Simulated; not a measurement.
### Question
Each is relaxed and computed with an electronic-structure code at the r²SCAN level (PAW). Which is the only metal?
A. BP, wurtzite
B. Co3NiB, anti-perovskite
C. NiO, nearly rock salt
D. BN, zinc blende

### Answer
B, Co3NiB, anti-perovskite. Co3NiB: metal; BN: gap 4.99 eV (indirect); BP: gap 1.19 eV (indirect); NiO: gap 2.39 eV (indirect). Spin orders computed, not proven ground states: Co3NiB, anti-perovskite ferromagnetic; NiO, nearly rock salt antiferromagnetic. Typed or built starts, not in the databases checked: Co3NiB, anti-perovskite. Not the usual ambient phase: BP, wurtzite; BN, zinc blende (usually hexagonal and layered). All cells were relaxed under the symmetry of their starts (and spin orders); stability against distortions was not tested throughout. No Hubbard U is applied.

Potentials: the earlier of the program's two PAW sets. The files were generated under PBE; for other functionals the program regenerates the frozen cores, and for LDA and PBEsol the local potential too.
